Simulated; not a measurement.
HgBr:
```
CELL_PARAMETERS angstrom
     -2.33390     2.33390     5.63191
      2.33390    -2.33390     5.63191
      2.33390     2.33390    -5.63191
ATOMIC_POSITIONS crystal
  Hg 0.88548 0.88548 0.00000
  Hg 0.11452 0.11452 0.00000
  Br 0.65668 0.65668 0.00000
  Br 0.34332 0.34332 0.00000
```

Relaxed with r²SCAN+D4.

Problem. Decompose the optical modes at the zone centre into irreducible representations, and say which are infrared and Raman allowed.

Solution. Point group 4/mmm: Γ_opt = 2A1g + A2u + 2Eg + Eu. Infrared: A2u, Eu. Raman: A1g, Eg.

Problem. Assign frequencies (DFPT, DFT-r²SCAN+D4 with PAW potentials; without the LO–TO term).

Solution. Eg 37, Eu 48, Eg 90, A1g 129, A2u 156, A1g 210 cm⁻¹.

Space group I4/mmm. The first step of the workflow began from a Materials Project structure, measured or hypothetical; the Crystallography Open Database files this formula in space group No. 139, but the cells were not matched. Its standing as an ambient phase is unchecked. Symmetry was held in the r²SCAN+D4 relaxation; of distortions, only those at the zone centre were tested. Scalar-relativistic: spin–orbit coupling is off unless named, which matters more the heavier the elements.

Potentials: the later of the program's two PAW sets.
